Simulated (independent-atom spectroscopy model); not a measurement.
Angle-resolved photoemission from 0.58 nm InP on SrTiO₃

Model calculation of the angle-resolved photoelectron peak ratio of a uniform film on a substrate, with effective attenuation lengths from TPP-2M inelastic mean free paths (nominal band gaps) corrected for elastic scattering by the single-scattering albedo, Dirac-Hartree-Slater cross sections, magic-angle geometry in the dipole approximation. Angles are from the surface normal. Film InP (4.61 g/cm³) on SrTiO₃ (5.12 g/cm³), photon energy 1486.7 eV, peaks In 3d5/2 (film) and O 1s (substrate).

Attenuation lengths: 2.02 nm for the film peak in the film, 1.87 nm for the substrate peak in the film and 1.58 nm in the substrate.

The ratio is R = R∞·[1 − exp(−d/(L_f cos θ))]/exp(−d/(L_s cos θ)), with L_f and L_s the first two lengths and R∞ = 2.164 the ratio of the bulk signals, which holds the third.

| emission angle (°) | film/substrate ratio |
| --- | --- |
| 0 | 0.736 |
| 10 | 0.750 |
| 20 | 0.792 |
| 30 | 0.873 |
| 40 | 1.01 |
| 45 | 1.12 |
| 50 | 1.26 |
| 55 | 1.46 |
